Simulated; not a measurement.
## Data sheet: PbI$_{2}$ (DFT)

PbI2:
```cif
data_I6Pb3
_chemical_formula_sum 'Pb3 I6'
_space_group_name_H-M_alt 'P 1'
_space_group_IT_number 1
_cell_length_a 20.59557
_cell_length_b 20.59557
_cell_length_c 20.59557
_cell_angle_alpha 12.447
_cell_angle_beta 12.447
_cell_angle_gamma 12.447
loop_
_space_group_symop_operation_xyz
  'x, y, z'
loop_
_atom_site_label
_atom_site_type_symbol
_atom_site_fract_x
_atom_site_fract_y
_atom_site_fract_z
_atom_site_occupancy
Pb1 Pb 0.44460 0.44460 0.44460 1
Pb2 Pb 0.55540 0.55540 0.55540 1
Pb3 Pb 0.00000 0.00000 0.00000 1
I1 I 0.36377 0.36377 0.36377 1
I2 I 0.63623 0.63623 0.63623 1
I3 I 0.14170 0.14170 0.14170 1
I4 I 0.85830 0.85830 0.85830 1
I5 I 0.25248 0.25248 0.25248 1
I6 I 0.74752 0.74752 0.74752 1
```

Space group R-3m (No. 166); conventional cell a = 4.465 Å, b = 4.465 Å, c = 61.301 Å, α = 90.00°, β = 90.00°, γ = 120.00°.

Method: LDA in a plane-wave PAW code. Structure relaxed to zero pressure with the same functional. Other levels are named where they apply.

### Cell and energy

```yaml
volume_per_atom: 39.21 Å³
density: 6.51 g/cm³
Formation energy from the elements (no fitted shifts): -0.58 eV/atom
```

### Electronic structure

```yaml
band_gap: 1.92 eV (direct)
valence_band_maximum: at T
conduction_band_minimum: at T
electron_effective_mass: 0.21, 0.21, 0.96 mₑ (principal values)
hole_effective_mass: 0.47, 0.57, 0.57 mₑ (principal values)
```

The workflow started from a Materials Project entry (that database holds measured and hypothetical structures alike); the Crystallography Open Database files this formula in space group No. 166, but the cells were not matched. It is not the phase usual at ambient conditions (space group No. 164). The LDA relaxation kept the symmetry of its start; its stability against distortions is not shown here. A crystal of weakly bound layers computed without a dispersion correction: the cell and the soft elastic constants depend strongly on that. The references are the lowest solids computed at this level, not always the standard phases. Scalar-relativistic: spin–orbit coupling is off unless named, which matters more the heavier the elements.

Potentials: the later of the program's two PAW sets.
